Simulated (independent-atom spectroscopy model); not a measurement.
**Tb₂InCu₂: calculated X-ray and electron spectroscopy data**

Density 8.831 g/cm³ (from a DFT-relaxed cell); formula mass 560 g/mol; mass fractions Tb 56.8 %, In 20.5 %, Cu 22.7 %.

**Microprobe k-ratios.** k-ratios are calculated against notional pure-element standards by Monte Carlo with 8000 tracks; absorption is included, secondary fluorescence is not, and H to Be give no line.

Beam 15 keV at normal incidence, take-off angle 40°.

```tsv
line	mass share (%)	k-ratio	k / mass fraction	escaping fraction	mean depth (nm)
Tb Lα	56.8	0.528	0.93	0.95	150
In Lα	20.5	0.189	0.92	0.82	180
Cu Kα	22.7	0.254	1.12	0.96	130
```

**Electron backscattering and penetration.** Simulated by single-scattering Monte Carlo in a thick homogeneous target (6000 tracks per energy, so values carry statistical noise): Dirac partial-wave elastic cross sections of free atoms and continuous slowing down by the Joy-Luo formula, without straggling or secondary electrons. Tracks are followed down to 3 % of the beam energy or 100 eV, whichever is larger.

Beam tilt 30° from the normal.

| beam (keV) | backscatter coefficient | mean exit energy / beam energy | depth holding 99 % of tracks (nm) | median deposition depth (nm) | radius holding 90 % of exits (nm) |
| --- | --- | --- | --- | --- | --- |
| 7 | 0.44 | 0.75 | 210 | 57 | 100 |
| 15 | 0.45 | 0.76 | 670 | 190 | 360 |
| 20 | 0.46 | 0.76 | 1100 | 300 | 580 |

Of two timed runs behind this (inputs of 10 atoms), the shorter needed 0.76 s of wall time and the longer 1.6 s, on one thread of Intel Xeon at 2.6 GHz (Ice Lake). The hosts were shared, so the times are rough.
